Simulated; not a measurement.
According to PBE (plane waves, PAW), Ga$_{2}$Cu in the tetragonal phase (P4/mmm; Ga on 2h, Cu on 1a) relaxes to a = 2.856 Å, c = 5.853 Å. Against the elements it lies at -0.078 eV/atom, with no fitted shifts.

Electronic character: metallic (no gap).

The workflow started from a Materials Project entry (that database holds measured and hypothetical structures alike); the Crystallography Open Database files this formula in space group No. 123, but the cells were not matched. Its standing as an ambient phase is unchecked. Symmetry was held in the PBE relaxation; its stability against distortions is not shown here. The run is not spin-polarised. Axis ratios of metals converge slowly with the k-mesh, so a and c are less sure than the volume. The references are the lowest solids computed at this level, not always the standard phases. Spin–orbit coupling is left out wherever it is not named.

Potentials: the earlier of the program's two PAW sets.
